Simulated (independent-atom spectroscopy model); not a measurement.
**X-ray reflectivity of AlAs / InSb / GaAs / GaP / Al₂O₃**

Model calculation of the specular X-ray reflectivity by Parratt recursion with Névot-Croce roughness and Henke factors; no beam divergence or background; θ is the grazing angle of incidence, not 2θ. Photon energy 10000 eV; layers from the top.

```
layer  density (g/cm³)  thickness (nm)  roughness of its top (nm)
 AlAs             3.67            11.2                       0.37
 InSb             5.02            2.03                       0.15
 GaAs             4.63             3.2                       0.36
  GaP             3.76            2.86                       0.55
Al₂O₃             3.95       substrate                        0.2
```

(θ (°), log₁₀ R): (0.090, -0.01), (0.130, -0.01), (0.170, -0.02), (0.210, -0.06), (0.250, -1.15), (0.290, -1.66), (0.330, -2.19), (0.370, -1.81), (0.410, -1.82), (0.450, -2.15), (0.490, -2.92), (0.530, -3.39), (0.570, -2.91), (0.610, -2.92), (0.650, -3.14), (0.690, -3.22), (0.730, -3.15), (0.770, -3.25), (0.810, -3.70), (0.850, -5.14), (0.890, -3.93), (0.930, -3.54), (0.970, -3.51), (1.010, -3.73), (1.050, -4.15), (1.090, -4.62), (1.130, -4.81), (1.170, -4.75), (1.210, -4.48), (1.250, -4.25), (1.290, -4.21), (1.330, -4.38), (1.370, -4.86), (1.410, -5.61), (1.450, -5.18), (1.490, -4.96), (1.530, -5.03), (1.570, -5.08), (1.610, -4.95), (1.650, -4.90), (1.690, -5.09), (1.730, -5.73), (1.770, -6.55), (1.810, -5.48), (1.850, -5.25), (1.890, -5.35), (1.930, -5.63), (1.970, -5.74), (2.010, -5.65), (2.050, -5.80)

The reflectivity stays below one half from 0.25° on. Away from its ends the grid shows 9 minima deeper than 0.02 in log₁₀ R, and log₁₀ R is -5.8 at 2.05°.
